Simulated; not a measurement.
TiH₈N₂F₆ in space group P-3m1 (No. 164; Pearson symbol hP17) under volume change, the unnamed program at the r²SCAN+D4 level (PAW), shape and atoms relaxed at each volume.

```csv
V (Å³/atom),E − E(relaxed) (meV/atom),P (GPa),gap on the k-mesh (eV)
7.443,8.9,4.33,5.57
7.689,3.7,2.58,5.55
7.934,0.9,1.16,5.53
8.180,0.0,0.00,5.52
8.425,0.7,-0.92,5.51
8.670,2.8,-1.70,5.50
8.916,5.9,-2.31,5.49
```

What does a third-order Birch–Murnaghan fit give for V₀, B₀ and B′?

V₀ = 8.18 Å³/atom, B₀ = 34.7 GPa, B′ = 5.9.

How does the gap respond to pressure near equilibrium?

dE_g/d ln V ≈ -0.4 eV, so dE_g/dP = −(dE_g/d ln V)/B₀ ≈ 13 meV/GPa (for the gap sampled on this mesh).

The first step of the workflow began from a Materials Project structure, measured or hypothetical; the Crystallography Open Database files this formula in space group No. 164, but the cells were not matched. Its standing as an ambient phase is unchecked. The cell was relaxed with r²SCAN+D4 under the symmetry of its start; whether a distortion lowers the energy is not shown. No spin polarisation was allowed.

Potentials: the later of the program's two PAW sets.
